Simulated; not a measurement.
MgTe:
```xyz
2
Lattice="0.0000 3.2195 3.2195 3.2195 0.0000 3.2195 3.2195 3.2195 0.0000" Properties=species:S:1:pos:R:3 pbc="T T T"
Mg     0.0000     0.0000     0.0000
Te     1.6097     1.6097     1.6097
```

Relaxed with PBEsol in a plane-wave PAW code. Indices refer to the conventional cell of F-43m, a = b = c = 6.4390 Å, α = β = γ = 90.00°.

Q: Simulate the powder diffraction pattern (Cu Kα, λ = 1.54184 Å; lines above 1 %) up to 2θ = 90°.

A: Simulated powder pattern, Cu Kα, λ = 1.54184 Å (kinematic, ideal powder, no thermal factors, no anomalous dispersion; the 30 strongest lines at most, above 1 %, up to 2θ = 90°):

| 2θ (°) | d (Å) | I/Imax (%) | hkl |
|---|---|---|---|
| 23.94 | 3.718 | 100 | (111) |
| 27.71 | 3.219 | 31 | (200) |
| 39.59 | 2.277 | 55 | (220) |
| 46.79 | 1.941 | 49 | (311) |
| 49.01 | 1.859 | 8.5 | (222) |
| 57.23 | 1.610 | 9.2 | (400) |
| 62.92 | 1.477 | 20 | (331) |
| 64.75 | 1.440 | 11 | (420) |
| 71.82 | 1.314 | 18 | (422) |
| 76.94 | 1.239 | 15 | (511)+(333) |
| 85.26 | 1.138 | 5.9 | (440) |

Symmetry was held in the PBEsol relaxation. Spin–orbit coupling is left out wherever it is not named.

Potentials: the later of the program's two PAW sets.
